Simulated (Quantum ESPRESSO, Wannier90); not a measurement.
Tight-binding from DFT: NbN (P-6m2)

```xyz
2
Lattice="2.9721 0.0000 0.0000 -1.4860 2.5739 0.0000 0.0000 0.0000 2.8997" Properties=species:S:1:pos:R:3 pbc="T T T"
Nb    -1.4860     0.8580     1.4498
N      1.4860    -0.8580     0.0000
```

Structure: Materials Project mp-2634, symmetrised, not relaxed again. COD (Crystallography Open Database) has the formula in 4 space groups, this one among them (matched by group alone). Computed values, not measurements, from PBEsol: Quantum ESPRESSO (norm-conserving PseudoDojo potentials, cutoff 68 Ry, spinors with spin-orbit coupling) on a Γ-centred 12×12×6 mesh, then Wannier90. Density: 12×12×10 mesh, cold smearing 0.01 Ry.

A tight-binding model is made by disentanglement and projection with no localisation steps (num_iter = 0), so the 16 orbitals stay atom-like: hydrogen-like Nb: d; N: p, axes along x, y, z; frozen window up to 2.88 eV relative to the Fermi level. It follows pw.x to 1.2 meV rms for states up to 1.0 eV relative to the Fermi level. Matrix elements depend on this choice of orbitals and windows.

What are the on-site energies relative to the Fermi level, and how fast do the hoppings decay?


```json
[
 {"atom": "Nb1", "orbitals": "dz2↑ dz2↓", "energy (eV)": "0.48"},
 {"atom": "Nb1", "orbitals": "dxz↑ dxz↓ dyz↑ dyz↓", "energy (eV)": "2.10"},
 {"atom": "Nb1", "orbitals": "dx2-y2↑ dx2-y2↓ dxy↑ dxy↓", "energy (eV)": "0.84"},
 {"atom": "N2", "orbitals": "pz↑ pz↓", "energy (eV)": "-2.93"},
 {"atom": "N2", "orbitals": "px↑ px↓ py↑ py↓", "energy (eV)": "-2.67"}
]
```

| distance of the centres (Å) | largest modulus (eV) |
|---|---|
| 2–3 | 1.6 |
| 3–4 | 0.40 |
| 4–5 | 0.14 |
| 5–6 | 0.088 |
| 6–7 | 0.040 |
| 7–8 | 0.011 |
